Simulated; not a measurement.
## Is this RuRhC4N4 stable against decomposition?

Computed with DFT PBE, scalar-relativistic, plane waves, PAW. All cells share a 420 eV cutoff and Γ-centred k meshes spaced at most about 0.3 Å⁻¹ (about 0.25 or finer for metals, 2π included). Spin is collinear.

The zero of energy is the elements' standard structures at the same level (N₂ as a molecule); no fitted shifts are applied.

Temperature and zero-point effects are left out. The reference form of C is held partly by dispersion forces, which this level lacks. The magnetic state reached may not be the lowest.

The competitors are the elements and 10 reference phases of this chemical system (from databases or known types, among them C2N3, C3N4, CN, RhN2, Ru3Rh, RuN, RuN2, RuRh), relaxed at the same level; other known phases may be missing.

The candidate was reached from: two interpenetrating cyanide-bridged diamond nets.

```
Rh C Ru N
1.0
     5.88712    0.00000    0.00000
     0.00000    5.88712    0.00000
     0.00000    0.00000    5.88712
Rh C Ru N
1 4 1 4
Direct
  0.50000 0.50000 0.50000
  0.18844 0.18844 0.18844
  0.18844 0.81156 0.81156
  0.81156 0.18844 0.81156
  0.81156 0.81156 0.18844
  0.00000 0.00000 0.00000
  0.30505 0.30505 0.30505
  0.30505 0.69495 0.69495
  0.69495 0.30505 0.69495
  0.69495 0.69495 0.30505
```

Q: Where does it stand against these competitors?

A: Not stable. Its formation energy is 0.745 eV/atom. The lowest competing mixture at this composition is this:

| phase | space group | source | share of atoms | ΔE_f (eV/atom) |
| --- | --- | --- | --- | --- |
| Ru | - | element | 0.1000 | 0.000 |
| Rh | - | element | 0.1000 | -0.0007 |
| C | - | element | 0.4000 | -0.0002 |
| N₂ gas | - | element | 0.4000 | 0.000 |

The lowest database cells of Rh (-0.0007) and C (-0.0002) lie slightly below the reference, hence the non-zero entries.

The mixture lies at 0.000 eV/atom, and the candidate lies 0.74 eV/atom above it (0.75 eV/atom from unrounded values). The candidate matches no cell in the subsets of the Crystallography Open Database and the Materials Project at hand. Such a cell could exist only far from equilibrium. It carries parallel moments up to 1.0 μB, with smaller opposite ones on Ru.
